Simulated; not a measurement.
## MoPt$_{2}$: input and output

input.yaml

```yaml
crystal:
  lattice:
    - [5.670179, 0.0, 0.0]
    - [0.0, 5.670179, 0.0]
    - [0.0, 0.0, 3.231768]
  atoms:
    - { symbol: Mo, position: [0.0, 0.0, 0.0] }
    - { symbol: Mo, position: [0.5, 0.5, 0.5] }
    - { symbol: Pt, position: [0.3, 0.3, 0.0] }
    - { symbol: Pt, position: [0.2, 0.8, 0.5] }
    - { symbol: Pt, position: [0.7, 0.7, 0.0] }
    - { symbol: Pt, position: [0.8, 0.2, 0.5] }
  symmetry: { tolerance: 0.0003 }
kpoints:
  mp_grid: { grid: [2, 2, 4], shift: [0, 0, 0] }
magnetization:
  spin_polarized: false
scf:
  occupations: { method: fermi_dirac }
hamiltonian:
  pseudopotentials: { kind: paw }
  xc: pbe0
basis:
  ecutwfc: 420
  fft_grid_basis: typed
output:
  forces: true
  stress: true
  eigenvalues: true
  bader: true
  populations: true
  elf: true
  write_potential: true
  volumetric_format: npy
  dos:
    e_range: [-12, 8]
    de: 0.05
    projected: { site_lists: { Mo: [Mo], Pt: [Pt] } }
    method: { smearing: { sigma: 0.1, scheme: gaussian } }
  write_density: true
```

Launched with:

```sh
dft run input.yaml --threads 2 --pin off --max-ram 5120MiB --backend cpu --events-out ev --progress --plain --runs-dir out
```

Parts of the output:

```
Warning: output.stress: scf.convergence.dr2_threshold = 1e-7 eV (the SCF's general default) is looser than the 6e-10 eV advised for a printed stress (1e-10 eV for each atom of the cell: 6).
Warning: output.stress: scf.exx.energy_threshold = 1e-6 eV is looser than the 6e-8 eV advised for a stress under a hybrid functional (1e-8 eV for each atom of the cell: 6). Every SCF of the exchange loop can meet its threshold on dr2 while the loop round them stops early: no threshold on dr2 bounds what that leaves in the stress. Set scf.exx.energy_threshold to 6e-8 eV or tighter.
Pseudopotentials: kind: paw
Pseudopotential: Mo, paw, valence charge 14, recommended cutoff 420 eV (normal), Mo.paw
Pseudopotential: Pt, paw, valence charge 18, recommended cutoff 420 eV (normal), Pt.paw
Functional definition: PBE0
  exchange = (1 - a)*pbe_x(kappa = kappa, mu = beta*pi^2/3) + a*exact_x
  correlation = pbe_c(beta = beta)
Crystal: 6 atoms, lattice volume = 103.904 Å³
Basis set: ecut = 420 eV, 2039 PW (Γ), exchange–correlation on 80×80×48 points (8 copies of the dense FFT grid, shifted against one another)
Bands: 60, of which v1, the nominal top of the filled ones, is band 50 counted from 1 (49 counted from 0)
Symmetry: 16 space group operations
Space group: P42/mnm (ITA 136), of the structure as read, at distance tolerance 1.4e-3 Å
k-points: 9 of 16
Initial density: superposition of atomic densities (neutral atoms: chi_scale 0, normalization atom), corrected by the library's trained network
Functional: x = pbe(κ = 0.804, μ = 0.2195), c = pbe(β = 0.0667), warm-up for x = 0.75 pbe(κ = 0.804, μ = 0.2195) + 0.25 exact, c = pbe(β = 0.0667)
SCF iter   1: F=—  Δρ=1.40e-2  dr2=1.55e-1
SCF iter   2: F=—  Δρ=7.20e-3  dr2=3.99e-2
SCF iter   3: F=—  Δρ=8.80e-4  dr2=4.46e-4
SCF iter   4: F=—  Δρ=2.03e-4  dr2=4.50e-5
SCF iter   5: F=—  Δρ=6.55e-5  dr2=5.22e-6
SCF iter   6: F=—  Δρ=1.63e-5  dr2=3.85e-7
SCF iter   7: F=—  Δρ=5.25e-6  dr2=5.29e-8
SCF iter   8: F=—  Δρ=1.61e-6  dr2=4.62e-9
SCF iter   9: F=-59994.7227 eV  Δρ=5.34e-7  dr2=5.29e-10
SCF iter   1: F=—  Δρ=2.40e-2  dr2=1.13e0
…
SCF iter   4: F=—  Δρ=3.40e-5  dr2=2.36e-6
SCF iter   5: F=—  Δρ=1.10e-5  dr2=3.48e-7
SCF iter   6: F=—  Δρ=4.25e-6  dr2=5.43e-8
SCF iter   7: F=—  Δρ=1.75e-6  dr2=4.24e-9
SCF iter   8: F=-59994.7975 eV  Δρ=6.58e-7  dr2=4.92e-10 (applied; sched 2.52e-12)
hybrid outer 2: dexx = +5.791e-5 eV, tail = 1.53e-7 eV, Δε = 2.72e-2 eV (about 9.18e-4 eV left of the loop's levels), ΔF = 1.92e-2 eV/Å (tail 1.87e-3)
SCF iter   1: F=—  Δρ=7.56e-6  dr2=1.72e-8
SCF iter   2: F=—  Δρ=4.42e-6  dr2=4.83e-9
SCF iter   3: F=-59994.7975 eV  Δρ=6.36e-7  dr2=3.39e-10
hybrid outer 3: dexx = +2.818e-8 eV, tail = 9.47e-10 eV, Δε = 2.64e-4 eV (about 2.76e-5 eV left of the loop's levels), ΔF = 5.47e-4 eV/Å (tail 9.61e-5)
Free energy (F): -59994.7975 eV
Frozen-core exchange: fock
Harris-Foulkes:  -59994.7975 eV  (|F-HF|=2.76e-10)
Internal energy: -59994.7647 eV  (E = F + TS)
E sigma→0 (E₀):  -59994.7811 eV
Entropy (-TS):   -0.0328 eV (-5.468 meV/atom)
Fermi energy:    19.2796 eV
--- Stress (GPa, compression-positive) ---
       45.1876       0.0000       0.0000
        0.0000      45.1876       0.0000
        0.0000       0.0000      60.7013
  P = ⅓ Tr σ = 50.3589 GPa (503.589 kbar)
--- Löwdin populations: 6 sites ---
  site symbol       q [e]
     0     Mo     14.1214
     1     Mo     14.1214
     2     Pt     17.7941
     3     Pt     17.7941
     4     Pt     17.7941
     5     Pt     17.7941
  spilling = 0.0058 (of n_electrons = 100.0000)
--- Bader charges: 6 sites ---
  site symbol  charge [e]  shift [e]
     0     Mo      1.1081     0.0063
     1     Mo      1.1081     0.0063
     2     Pt     -0.5541     0.0032
     3     Pt     -0.5541     0.0032
     4     Pt     -0.5541     0.0032
     5     Pt     -0.5541     0.0032
```

Total energies depend on the potentials used, so only differences within one code and one set of settings carry meaning.

Origin: a known structure type with other elements, at an estimated volume, so it need not be a known compound. Caveats: the exchange threshold is loose for a stress; the SCF threshold is loose for a stress; hybrid functional on a coarse k mesh; atoms or cell far from equilibrium.

Time and hardware: the run behind this (6 atoms in its input) took 69 s (wall time) on 2 threads (processor not recorded). The program was a development build.
